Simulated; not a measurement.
HfO2 (rutile, P4_2/mnm) under volume change, DFT-LDA with PAW potentials, shape and atoms relaxed at each volume.

```json
[
 {"V (Å³/atom)": "11.081", "E − E(relaxed) (meV/atom)": "84.7", "P (GPa)": "26.93", "gap on the k-mesh (eV)": "4.23"},
 {"V (Å³/atom)": "11.446", "E − E(relaxed) (meV/atom)": "35.5", "P (GPa)": "16.49", "gap on the k-mesh (eV)": "4.09"},
 {"V (Å³/atom)": "11.812", "E − E(relaxed) (meV/atom)": "8.4", "P (GPa)": "7.60", "gap on the k-mesh (eV)": "3.98"},
 {"V (Å³/atom)": "12.177", "E − E(relaxed) (meV/atom)": "0.0", "P (GPa)": "-0.01", "gap on the k-mesh (eV)": "3.88"},
 {"V (Å³/atom)": "12.542", "E − E(relaxed) (meV/atom)": "7.5", "P (GPa)": "-6.45", "gap on the k-mesh (eV)": "3.79"},
 {"V (Å³/atom)": "12.908", "E − E(relaxed) (meV/atom)": "28.6", "P (GPa)": "-11.90", "gap on the k-mesh (eV)": "3.72"},
 {"V (Å³/atom)": "13.273", "E − E(relaxed) (meV/atom)": "61.1", "P (GPa)": "-16.45", "gap on the k-mesh (eV)": "3.66"}
]
```

Question: What does a third-order Birch–Murnaghan fit give for V₀, B₀ and B′?

Answer: V₀ = 12.18 Å³/atom, B₀ = 232 GPa, B′ = 4.4.

Question: How does the gap respond to pressure near equilibrium?

Answer: dE_g/d ln V ≈ -3.1 eV, so dE_g/dP = −(dE_g/d ln V)/B₀ ≈ 13 meV/GPa (for the gap sampled on this mesh).

The workflow started from a Materials Project entry (that database holds measured and hypothetical structures alike); the Crystallography Open Database copy checked does not list it. It is not the phase usual at ambient conditions (that one is monoclinic, space group No. 14). The cell was relaxed with LDA under the symmetry of its start; of distortions, only those at the zone centre were tested. The run is not spin-polarised. Scalar-relativistic: spin–orbit coupling is off unless named, which matters more the heavier the elements.

Potentials: the later of the program's two PAW sets.
